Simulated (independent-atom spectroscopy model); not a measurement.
Model calculation of the specular X-ray reflectivity by Parratt recursion with Névot-Croce roughness and Henke factors; no beam divergence or background; θ is the grazing angle of incidence, not 2θ. Photon energy 8047.8 eV (λ = 1.5406 Å).

Question: A film of Fe lies on Al₂O₃ (density 3.95 g/cm³, roughness 0.79 nm). What thickness, density and surface roughness give this curve?

| θ (°) | log₁₀ R |
| --- | --- |
| 0.09 | -0.03 |
| 0.13 | -0.04 |
| 0.17 | -0.06 |
| 0.21 | -0.07 |
| 0.25 | -0.10 |
| 0.29 | -0.13 |
| 0.33 | -0.19 |
| 0.37 | -0.33 |
| 0.41 | -0.78 |
| 0.45 | -0.95 |
| 0.49 | -1.39 |
| 0.53 | -1.49 |
| 0.57 | -1.53 |
| 0.61 | -1.97 |
| 0.65 | -2.00 |
| 0.69 | -1.93 |
| 0.73 | -2.24 |
| 0.77 | -2.50 |
| 0.81 | -2.32 |
| 0.85 | -2.40 |
| 0.89 | -2.76 |
| 0.93 | -2.77 |
| 0.97 | -2.64 |
| 1.01 | -2.80 |
| 1.05 | -3.10 |
| 1.09 | -3.02 |
| 1.13 | -2.95 |
| 1.17 | -3.13 |
| 1.21 | -3.35 |
| 1.25 | -3.26 |
| 1.29 | -3.23 |
| 1.33 | -3.40 |
| 1.37 | -3.56 |
| 1.41 | -3.48 |
| 1.45 | -3.48 |
| 1.49 | -3.63 |
| 1.53 | -3.75 |
| 1.57 | -3.69 |
| 1.61 | -3.70 |
| 1.65 | -3.83 |
| 1.69 | -3.92 |
| 1.73 | -3.89 |
| 1.77 | -3.91 |
| 1.81 | -4.01 |
| 1.85 | -4.09 |
| 1.89 | -4.07 |
| 1.93 | -4.09 |
| 1.97 | -4.18 |
| 2.01 | -4.24 |
| 2.05 | -4.24 |

Answer: The curve was made with thickness 27 nm, density 7.72 g/cm³ and roughness 0.2 nm. In a fit the fringe spacing fixes the thickness, the fringe contrast, and the critical angle where the film's is the higher one, the density, and the decay at high angle the roughness. Three successive clear minima on this grid, from 1.37° to 1.69°, give λ/(2Δsin θ) ≈ 28 nm without a refraction correction.
